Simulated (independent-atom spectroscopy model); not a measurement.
# Neutron scattering length density of Ti₃GeC₂

Material: Ti₃GeC₂, density 5.41 g/cm³ (from a DFT-relaxed cell). Calculated from tabulated bound coherent scattering lengths (real part) and cross sections, with absorption scaled as 1/v; nuclear scattering only.

Input settings:

```yaml
task: "neutron"
elements: ["Ti", "Ge", "C"]
counts: [3, 1, 2]
density: 5.41   # g/cm^3
wavelength: 6.0   # A
hydrogen: "none present"
```

Wavelength 6 Å.

- Scattering length density: 1.54 × 10⁻⁶ Å⁻²
- Critical q: 0.00880 Å⁻¹
- Absorption coefficient: 0.926 cm⁻¹
- Incoherent coefficient: 0.119 cm⁻¹
- N × coherent cross section (no crystal structure): 0.325 cm⁻¹
- 1/e length, absorption and incoherent: 9.56 mm
- X-ray scattering length density at Cu Kα (rₑNΣf₁, Henke): 41.9 × 10⁻⁶ Å⁻²
